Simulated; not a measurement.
TiWN2: competing structures

Level of theory: DFT PBE, scalar-relativistic, plane waves, PAW. Settings: cutoff 420 eV, Γ-centred meshes spaced at most about 0.3 Å⁻¹, and about 0.25 Å⁻¹ or finer for metals (2π included), Gaussian smearing. No spin polarisation.

Formation energies are uncorrected and refer to the elements' standard structures at the same level (N₂ as a molecule).

All energies are static (0 K, no zero-point motion). Larger cells and other orderings weren't all tried, so the list isn't exhaustive. For metals, differences of a few meV/atom aren't resolved. Spin–orbit coupling, which can matter for W, is left out.

Invented guesses were relaxed alike, and ends that match in structure were merged. ΔE counts from the first row. Coordination counts N atoms around Ti and W (those within 1.25 times the shortest such distance or 1.15 times the sum of covalent radii; the shortest distance is added where it is long for a bond). The ends were matched against large subsets of the Crystallography Open Database and the Materials Project, so a missing match doesn't prove that a structure is unreported.

| # | reached from | type and space group | atoms | Å³/atom | coordination | ΔE (meV/atom) | gap on mesh (eV) | in databases | checks |
| --- | --- | --- | --- | --- | --- | --- | --- | --- | --- |
| 1 | Ti and W ordered on tungsten carbide sites | P-6m2 (No. 187) | 4 | 10.0 | Ti 6, W 6 | 0 | 0.00 | no match | no imaginary mode on a 3×3×1 q mesh |
| 2 | LiVS2 type (P-3m1) | P-3m1 (No. 164) | 4 | 9.9 | Ti 6, W 6 | 102 | 0.00 | no match | - |
| 3 | BiSbPt2 type (P-6m2) | P-6m2 (No. 187) | 4 | 9.9 | Ti 6, W 6 | 110 | 0.00 | no match | - |
| 4 | Ti and W ordered on rock salt sites | R-3m (No. 166) | 4 | 9.9 | Ti 6, W 6 | 196 | 0.00 | no match | - |
| 5 | Ti and W ordered on rock salt sites | P4/mmm (No. 123) | 4 | 9.9 | Ti 6, W 6 | 228 | 0.00 | no match | - |
| 6 | random cell | P4/mmm (No. 123) | 4 | 17.1 | Ti 2, W 8 from 3.3 Å | 2043 | 0.00 | no match | - |
| 7 | random cell | P6/mmm (No. 191) | 4 | 14.8 | Ti 6, W 12 from 3.5 Å | 3061 | 0.00 | no match | - |

The lowest: Space group P-6m2 (No. 187), hexagonal, a = 2.869 Å, c = 5.623 Å. Ti is surrounded by 6 N at 2.20 Å, 2 W at 2.81 Å and 6 Ti at 2.87 Å; W is surrounded by 6 N at 2.14 Å, 2 Ti at 2.81 Å and 6 W at 2.87 Å; N has 3 W at 2.14 Å and 3 Ti at 2.20 Å. Its energy over the elements is −0.99 eV/atom. A negative formation energy is needed for stability but isn't enough: competing phases decide. An observed structure of this formula, if there is one, may be missing.

```
Ti W N
1.0
     2.86889    0.00000    0.00000
    -1.43444    2.48453    0.00000
     0.00000    0.00000    5.62277
Ti W N
1 1 2
Direct
  0.00000 0.00000 0.50000
  0.00000 0.00000 0.00000
  0.66667 0.33333 0.75822
  0.66667 0.33333 0.24178
```

The second: Space group P-3m1 (No. 164), trigonal, a = 2.855 Å, c = 5.633 Å. Around Ti lie 6 N at 2.14 Å, 2 W at 2.82 Å and 6 Ti at 2.85 Å; around W lie 6 N at 2.19 Å, 2 Ti at 2.82 Å and 6 W at 2.85 Å; around N lie 3 Ti at 2.14 Å and 3 W at 2.19 Å. Counting N atoms around Ti and W, the first and the second both have Ti 6, W 6. Shaken at random and relaxed again, row 1 came back. Cells without such a test can be saddle points.

```
CELL_PARAMETERS angstrom
2.85494 0.00000 0.00000
-1.42747 2.47245 0.00000
0.00000 0.00000 5.63275
ATOMIC_POSITIONS crystal
Ti 0.00000 0.00000 0.00000
W 0.00000 0.00000 0.50000
N 0.33333 0.66667 0.24320
N 0.66667 0.33333 0.75680
```

Some candidate types were left out of the draw beforehand, so a known form may be missing.
